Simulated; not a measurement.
An input:

Input:
```yaml
crystal:
  lattice:
    - [-1.6146486349, 1.6146486349, 3.9339862428]
    - [1.6146486349, -1.6146486349, 3.9339862428]
    - [1.6146486349, 1.6146486349, -3.9339862428]
  atoms:
    - { symbol: Si, position: [0.3345681773, 0.3345681773, 0.0] }
    - { symbol: Si, position: [0.6654318227, 0.6654318227, 0.0] }
    - { symbol: W, position: [0.0, 0.0, 0.0] }
kpoints:
  mp_grid: { grid: [18, 18, 18] }
  band_path:
    path:
      - [[0.0, 0.0, 0.0], [0.0, 0.0, 0.5], [0.25, 0.25, 0.25], [0.0, 0.5, 0.0], [0.0, 0.0, 0.0], [0.5, 0.5, -0.5], [0.2921143784, 0.7078856216, -0.2921143784]]  # Γ-X-P-N-Γ-M-S
      - [[-0.2921143784, 0.2921143784, 0.2921143784], [0.0, 0.0, 0.0]]  # S_0-Γ
      - [[0.0, 0.0, 0.5], [-0.0842287567, 0.0842287567, 0.5]]  # X-R
      - [[0.5, 0.5, -0.0842287567], [0.5, 0.5, -0.5]]  # G-M
    npoints: 12
basis: { xc_grid: 2 }
hamiltonian:
  xc: pbe
  pseudopotentials: { paw: { folder: ./paw }, kind: paw }
scf:
  n_extra_bands: 8
  convergence: { dr2_threshold: 0.0000000001 }
  occupations: { method: gaussian, width: 0.05 }
checkpoint: { write: metal.run }
output:
  forces: true
  stress: true
  eigenvalues: true
  cutoff_correction: 700 eV
  dos:
    e_range: [-15.0, 12.0]
    de: 0.05
    nscf_kmesh: { grid: [27, 27, 27] }
    projected: { site_lists: { cell: [Si, W] } }
```

Question: How many symmetry operations and irreducible k-points will the run report?

Answer: 16 operations, 480 of 5832 k-points.

Question: With a cutoff of 420 eV, how many plane waves at Γ?

Answer: 793.

It took roughly 40 core-seconds on shared server cores.

Space group I4/mmm (MoSi2 or CaC2 type). Symmetry was held in the PBE relaxation. No spin polarisation was allowed. Scalar-relativistic: spin–orbit coupling is off unless named, which matters more the heavier the elements.

Potentials: the earlier of the program's two PAW sets.

The program is a plane-wave DFT code.
